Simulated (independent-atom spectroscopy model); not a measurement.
## ThOs₂: photoelectron survey

Material: ThOs₂, density 17.716 g/cm³ (from a cell in the Crystallography Open Database). Peak areas are calculated for a homogeneous solid (computed cross sections, dipole angular factors, TPP-2M paths, tabulated binding energies of the elements, no chemical shifts). The TPP-2M gap parameter is set to 0, which shortens the paths if the solid is an insulator. Listed are full shells bound by more than 14 eV, with kinetic energy above 150 eV and area above 1 % of the strongest (a doublet is listed only if both partners pass the cuts on binding and kinetic energy, and then whole if its stronger partner passes 1 %); Auger lines and the 2s levels of N, O and F are left out, and shallow levels are bands in real solids.

Input settings:

```yaml
task: "xps"
elements: ["Th", "Os"]
counts: [1, 2]
density: 17.716   # g/cm^3
photon_energy: 1486.7   # eV
source_analyser_angle: 54.7   # deg
valence_electrons: 20
tpp_gap_parameter: 0.0   # eV
```

Conditions: photon energy 1486.7 eV, 54.7° between source and analyser.

```
binding energy (eV)  assignment  relative intensity
               16.6    Th 6p3/2                 1.9
               24.5    Th 6p1/2                0.67
               44.5    Os 5p3/2                 9.4
               50.7    Os 4f7/2                69.8
               53.4    Os 4f5/2                54.9
               58.0    Os 5p1/2                 4.1
               84.0       Os 5s                 4.2
               85.4    Th 5d5/2                15.7
               92.5    Th 5d3/2                10.7
              182.0    Th 5p3/2                 9.7
              229.0    Th 5p1/2                 3.0
              278.5    Os 4d5/2                93.5
              290.0       Th 5s                 3.1
              293.1    Os 4d3/2                63.9
              333.1    Th 4f7/2               100.0
              342.4    Th 4f5/2                78.0
              470.7    Os 4p3/2                43.3
              549.1    Os 4p1/2                15.9
              658.2       Os 4s                12.9
              675.2    Th 4d5/2                54.7
              712.1    Th 4d3/2                35.1
              966.4    Th 4p3/2                18.9
             1168.0    Th 4p1/2                 3.3
             1330.0       Th 4s                 2.6
```

Q: How do the shares of the listed intensity compare with the atomic fractions?

A: Os: 52.4 % of the intensity, 66.7 % of the atoms; Th: 47.6 % of the intensity, 33.3 % of the atoms. Subshell cross sections and mean free paths differ from peak to peak.
